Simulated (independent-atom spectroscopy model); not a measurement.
## X-ray reflectivity of W / GaAs

Model calculation of the specular X-ray reflectivity by Parratt recursion with Névot-Croce roughness and Henke factors; no beam divergence or background; θ is the grazing angle of incidence, not 2θ. Photon energy 17479.3 eV; layers from the top.

| layer | density (g/cm³) | thickness (nm) | roughness of its top (nm) |
| --- | --- | --- | --- |
| W | 16.79 | 1.68 | 0.56 |
| GaAs | 5.32 | substrate | 0.56 |

```tsv
θ (°)	log₁₀ R
0.1	-0.05
0.15	-0.32
0.2	-0.86
0.25	-1.17
0.3	-1.41
0.35	-1.64
0.4	-1.85
0.45	-2.05
0.5	-2.26
0.55	-2.47
0.6	-2.68
0.65	-2.91
0.7	-3.14
0.75	-3.38
0.8	-3.64
0.85	-3.91
0.9	-4.21
0.95	-4.52
1	-4.87
1.05	-5.25
1.1	-5.67
1.15	-6.14
1.2	-6.62
1.25	-6.93
1.3	-6.97
1.35	-6.95
1.4	-6.97
1.45	-7.04
1.5	-7.16
1.55	-7.30
1.6	-7.48
1.65	-7.68
1.7	-7.90
1.75	-8.14
1.8	-8.41
1.85	-8.69
1.9	-8.99
```

The reflectivity stays below one half from 0.15° on. Away from its ends the grid shows no minima deeper than 0.02 in log₁₀ R, and log₁₀ R is -9.0 at 1.9°.
